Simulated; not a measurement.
Relaxed candidate structures of Ge(SbTe2)2:

A. R-3m, hexagonal axes (No. 166), hR7; a = b = 4.2480 Å, c = 40.1920 Å, α = β = 90.00°, γ = 120.00°; Ge 3a (0.000, 0.000, 0.000); Sb 6c (0.000, 0.000, 0.424); Te 6c (0.000, 0.000, 0.134); Te 6c (0.000, 0.000, 0.292)

B. P-3m1 (No. 164), hP7; a = b = 4.219 Å, c = 14.560 Å, α = β = 90.00°, γ = 120.00°; Te 2c (0.000, 0.000, 0.128); Sb 2d (0.333, 0.667, 0.247); Te 2d (0.667, 0.333, 0.385); Ge 1b (0.000, 0.000, 0.500)

C. R3m, hexagonal axes (No. 160), hR7; a = b = 4.2554 Å, c = 40.9129 Å, α = β = 90.00°, γ = 120.00°; Ge 3a (0.000, 0.000, 0.431); Sb 3a (0.000, 0.000, 0.572); Sb 3a (0.000, 0.000, 0.002); Te 3a (0.000, 0.000, 0.133); Te 3a (0.000, 0.000, 0.864); Te 3a (0.000, 0.000, 0.288); Te 3a (0.000, 0.000, 0.711)

**Question.** Put the candidates in order of energy per atom, lowest first, for PBE-D3(BJ) (plane waves to 420 eV, PAW, scalar-relativistic).

**Answer.** A (reference, the lowest among the structures calculated here), C (+0.006 eV/atom), B (+0.030 eV/atom)

Each run could gain symmetry but not lose that of its start, so entries can be saddle points. A is an ordered model of the known layered phase, with Ge in the middle of each seven-layer block; real crystals mix Ge and Sb over the cation sites. C is a database structure with Ge in an outer cation layer and Sb in the middle. B is a hypothetical restacking of A, with each block straight above the last, so that Te faces Te across the gap. Energies are at zero temperature and pressure, without zero-point motion. The runs use different k-meshes, so differences are rounded accordingly. No spin polarisation in the result. Spin-orbit coupling is missing; with elements this heavy it can move band edges by tenths of an eV or more.
